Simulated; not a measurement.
According to plane-wave PAW PBE, B₂O₃ in the trigonal phase (P3_121; B on 6c, O on 6c, O on 3a) relaxes to a = 4.404 Å, c = 8.894 Å. B has 3 nearest neighbours from 1.37 Å (trigonal planar); O on 6c has 2 nearest neighbours from 1.38 Å (bent); O on 3a has 2 nearest neighbours from 1.37 Å (bent). Against the elements it lies at -2.35 eV/atom, with no fitted shifts.

It is gapped at this level: 6.29 eV (indirect).

The workflow started from a Materials Project entry (that database holds measured and hypothetical structures alike); the Crystallography Open Database files this formula in space group No. 152, but the cells were not matched. Whether it is the stable phase at ambient conditions was not checked. Symmetry was held in the PBE relaxation; whether a distortion lowers the energy is not shown. The references are the lowest solids computed at this level, not always the standard phases (solids in place of the gases).

Potentials: the earlier of the program's two PAW sets.
